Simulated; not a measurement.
## FeAuO2 from its elements: all-electron against pseudopotential results

```
Fe Au O
1.0
     1.52776    0.88205    6.23409
    -1.52776    0.88205    6.23409
     0.00000   -1.76411    6.23409
Fe Au O
1 1 2
Direct
  0.00000 0.00000 0.00000
  0.50000 0.50000 0.50000
  0.38996 0.38996 0.38996
  0.61004 0.61004 0.61004
```

The cell comes from a relaxation on PAW files under the same functional, begun from a database entry that needn't be the ground state.

Level of theory: DFT with PBE, scalar-relativistic, in the program; a Γ-centred 10×10×10 k mesh, Fermi–Dirac smearing of 0.02 eV, spin-polarised from start moments Fe1 3 μB. LAPW: all electrons, basis error target 0.5 meV/atom; PAW: frozen-core files, cutoff 420 eV; crystal datasets: all electrons, by PAW datasets that the program makes for each cell.

The elements are taken as Au fcc, Fe bcc, O O2 gas, each relaxed on PAW files under the same functional and computed by the same method as the compound; zero-point and thermal terms are left out.

The magnetic state is the one reached from the start moments; other orders weren't searched. Spin–orbit coupling is left out, which matters for the heavy atoms.

(1) What is the formation energy by LAPW, and how far do the other methods lie from it?

(2) Give the LAPW value for one formula unit in kJ/mol.

## Answers

(1) -0.712 eV/atom; PAW -4.2 meV/atom; crystal datasets +0.1 meV/atom. The compound is bound against these elements; other compounds of the system weren't compared.

(2) -0.712 eV/atom × 4 atoms × 96.485 kJ/(mol·eV) = -274.8 kJ/mol, at zero temperature and without zero-point motion.

Run times: 3 timed runs behind this (inputs of 4 atoms) took 18 s to 3.1 min of wall time each, on 2 threads of Intel Xeon Platinum 8488C (Sapphire Rapids). Launch command: `dft run input.yaml --threads 2 --pin off --max-ram 6144MiB --backend cpu --events-out ev --progress --plain --runs-dir out`. The hosts were shared with other jobs. The program was a development build.
